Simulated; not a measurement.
NbP: reading a single point

```
CELL_PARAMETERS angstrom
3.26683 0.00000 0.00000
-1.63342 2.82916 0.00000
0.00000 0.00000 3.23439
ATOMIC_POSITIONS crystal
Nb 0.00000 0.00000 0.00000
P 0.33330 0.66670 0.50000
```

Single point with PBEsol, no spin polarisation. Cutoff 420 eV, PAW datasets, 12×12×10 Γ-centred k mesh, fermi-dirac filling (width 0.1 eV).

Stress: The pressure is 10.2 GPa (compression positive), so with the atoms held at these fractions the cell would first expand. The principal stresses 8.2, 8.2, 14.2 GPa differ, so its shape would change too.
Charges: Bader charges in e: Nb +1.08, P -1.08. In the mean Nb gives up most and P takes most.
Forces: The forces vanish by the symmetry of the sites.
Formation energy: -1.07 eV an atom against the elements' usual phases (free molecules for gases, crystals otherwise, with no correction for O₂ or N₂), so it is bound against them; other compounds may still compete. Relaxing would lower it.
Electronic structure: It is a metal, with about 0.5 states/eV a cell as the mean within 0.25 eV of the Fermi level, mostly Nb d (80 %) and P p (12 %).

Origin: a known structure type with other elements, at an estimated volume, so it need not be a known compound.

The run behind this (2 atoms in its input) took 17 s of wall time on one thread (processor not recorded). The program was a development build.
